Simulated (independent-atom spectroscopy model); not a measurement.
Simulated survey. Each area is atoms × Dirac-Hartree-Slater cross section × dipole angular factor (unpolarised light) × TPP-2M mean free path, with flat transmission and tabulated elemental binding energies, so there are no chemical shifts. The TPP-2M gap parameter is set to 0, which shortens the paths if the solid is an insulator. Listed are full shells bound by more than 14 eV, with kinetic energy above 150 eV and area above 1 % of the strongest (a doublet is listed only if both partners pass the cuts on binding and kinetic energy, and then whole if its stronger partner passes 1 %); Auger lines and the 2s levels of N, O and F are left out, and shallow levels are bands in real solids. Conditions: photon energy 1486.7 eV, 45° between source and analyser; density 5.846 g/cm³.

Problem. Which composition gives this spectrum?

```
binding energy (eV)  relative intensity
               54.6                28.9
               55.5                19.8
               63.9                21.9
              109.8                 6.3
              160.7                56.0
              166.5                29.1
              229.6                24.3
              405.2               100.0
              411.9                68.6
              618.4                58.6
              652.6                28.3
              772.0                17.4
```

In this model the signal per atom, relative to the largest, is 0.280 for the peak at 160.7, 1.00 for the peak at 405.2.

A. CdSe₂
B. Cd₂Se
C. CdSe
D. Cd₂Se₃

Solution. A. Assignments: 54.6 Se 3d5/2, 55.5 Se 3d3/2, 63.9 Cd 4p, 109.8 Cd 4s, 160.7 Se 3p3/2, 166.5 Se 3p1/2, 229.6 Se 3s, 405.2 Cd 3d5/2, 411.9 Cd 3d3/2, 618.4 Cd 3p3/2, 652.6 Cd 3p1/2, 772.0 Cd 3s. Intensity over signal per atom gives Se 56.0/0.280 ≈ 200, Cd 100.0/1.00 ≈ 100, in the ratio 2 : 1.
